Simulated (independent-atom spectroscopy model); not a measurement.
Electron backscattering and penetration of Nd₂In₈Co

Material: Nd₂In₈Co, density 8.006 g/cm³ (from a DFT-relaxed cell). Monte Carlo simulation with 6000 electron tracks, free-atom Dirac elastic cross sections and the Joy-Luo stopping power; no straggling, secondaries or channelling.

Input settings:

```yaml
task: "sem"
elements: ["Nd", "In", "Co"]
counts: [2, 8, 1]
density: 8.006   # g/cm^3
beam_energy: [7, 10, 25]   # keV
tilt: 0   # deg
```

Beam tilt 0° from the normal.

| beam (keV) | backscatter coefficient | mean exit energy / beam energy | depth holding 99 % of tracks (nm) | median deposition depth (nm) | radius holding 90 % of exits (nm) |
| --- | --- | --- | --- | --- | --- |
| 7 | 0.41 | 0.73 | 230 | 67 | 120 |
| 10 | 0.39 | 0.73 | 390 | 120 | 210 |
| 25 | 0.41 | 0.74 | 1700 | 490 | 910 |

Run: 1.5 s of CPU time on 1 thread of Intel(R) Xeon(R) Processor @ 2.60GHz (shared host), peak memory 0.87 GiB.
